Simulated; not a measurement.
# Polymorphs of TbTlO2

All numbers below come from DFT PBE, scalar-relativistic, plane waves, PAW, and for the lanthanide a 4f-in-core norm-conserving potential. All cells share a 690 eV cutoff and Γ-centred k meshes spaced at most about 0.3 Å⁻¹ (about 0.25 or finer for metals, 2π included). No spin polarisation.

Formation energies are uncorrected and refer to the elements' standard structures at the same level (O₂ as a molecule).

These are static total energies at zero pressure. Only the structures computed here compete, so a lower one can exist. Spin–orbit coupling, which can matter for Tl, is left out. Kohn–Sham gaps at this level usually fall short of measured ones. The missing spin–orbit coupling can work the other way here. The zero gap of P-6m2 may come from the functional, which often closes small gaps.

Invented guesses were relaxed alike, and ends that match in structure were merged. ΔE counts from the first row. Coordination counts O atoms around Tb and Tl (those within 1.25 times the shortest such distance or 1.15 times the sum of covalent radii, 1.27 where that leaves under three; the shortest distance is added where it exceeds 1.18 times the sum of covalent radii). The ends were matched against large subsets of the Crystallography Open Database and the Materials Project, so a missing match doesn't prove that a structure is unreported.

```json
{"#": "1", "reached from": "random cell", "type and space group": "P-6m2 (No. 187)", "atoms": "4", "Å³/atom": "18.6", "coordination": "Tb 6, Tl 2", "ΔE (meV/atom)": "0", "gap on mesh (eV)": "0.00", "in databases": "no match"}
{"#": "2", "reached from": "MnTlRh2 type (P4/mmm)", "type and space group": "P4/mmm (No. 123)", "atoms": "4", "Å³/atom": "15.9", "coordination": "Tb 8, Tl 8 from 3.1 Å", "ΔE (meV/atom)": "244", "gap on mesh (eV)": "0.20", "in databases": "no match"}
{"#": "3", "reached from": "KRbCl2 type (P4/mmm)", "type and space group": "P4/mmm (No. 123)", "atoms": "4", "Å³/atom": "14.9", "coordination": "Tb 8, Tl 8 from 2.7 Å", "ΔE (meV/atom)": "611", "gap on mesh (eV)": "0.00", "in databases": "no match"}
{"#": "4", "reached from": "CsAlO2 type (Fd-3m)", "type and space group": "Fd-3m (No. 227)", "atoms": "8", "Å³/atom": "27.2", "coordination": "Tb 12 from 4.0 Å, Tl 4", "ΔE (meV/atom)": "2295", "gap on mesh (eV)": "0.00", "in databases": "no match"}
```

The lowest: Space group P-6m2 (No. 187), hexagonal, a = 3.407 Å, c = 7.407 Å. Tb has 6 O at 2.32 Å; Tl is surrounded by 2 O at 2.47 Å; around O lie 3 Tb at 2.32 Å, 1 O at 2.46 Å and 1 Tl at 2.47 Å. Its energy over the elements is −2.08 eV/atom. A negative formation energy is needed for stability but isn't enough: competing phases decide. An observed structure of this formula, if there is one, may be missing.

```cif
data_structure
_symmetry_space_group_name_H-M 'P-6m2'
_symmetry_Int_Tables_number 187
_cell_length_a 3.4067
_cell_length_b 3.4067
_cell_length_c 7.4069
_cell_angle_alpha 90.000
_cell_angle_beta 90.000
_cell_angle_gamma 120.000
_cell_volume 74.45
loop_
_atom_site_label
_atom_site_type_symbol
_atom_site_symmetry_multiplicity
_atom_site_Wyckoff_symbol
_atom_site_fract_x
_atom_site_fract_y
_atom_site_fract_z
_atom_site_occupancy
Tb1 Tb 1 f 0.66667 0.33333 0.50000 1
Tl1 Tl 1 a 0.00000 0.00000 0.00000 1
O1 O 2 g 0.00000 0.00000 0.33413 1
```

The second: Space group P4/mmm (No. 123), tetragonal, a = 3.057 Å, c = 6.787 Å. Tb has 8 O at 2.48 Å, 4 Tb at 3.06 Å and 2 Tl at 3.39 Å; Tl has 4 Tl at 3.06 Å, 8 O at 3.07 Å and 2 Tb at 3.39 Å; O is surrounded by 1 O at 2.44 Å, 4 Tb at 2.48 Å, 4 O at 3.06 Å and 4 Tl at 3.07 Å. Counting O atoms around Tb and Tl, the first has Tb 6, Tl 2 and the second has Tb 8, Tl 8 from 3.1 Å. Cells relaxed within their symmetry can be saddle points.

```yaml
crystal:
  lattice:
    - [3.05732, 0.00000, 0.00000]
    - [0.00000, 3.05732, 0.00000]
    - [0.00000, 0.00000, 6.78685]
  atoms:
    - { symbol: Tb, position: [0.00000, 0.00000, 0.00000] }
    - { symbol: Tl, position: [0.00000, 0.00000, 0.50000] }
    - { symbol: O, position: [0.50000, 0.50000, 0.17965] }
    - { symbol: O, position: [0.50000, 0.50000, 0.82035] }
```

Some types were kept out of the candidates beforehand, so the set may lack a known form.

The lanthanide is trivalent by construction, without f bands, f moments or other valences. The reference runs of the other elements, and any phases without the lanthanide, used 420 eV, which shifts energies against them by under 10 meV/atom. The lanthanide's reference is the lowest of its hcp, dhcp and fcc cells.
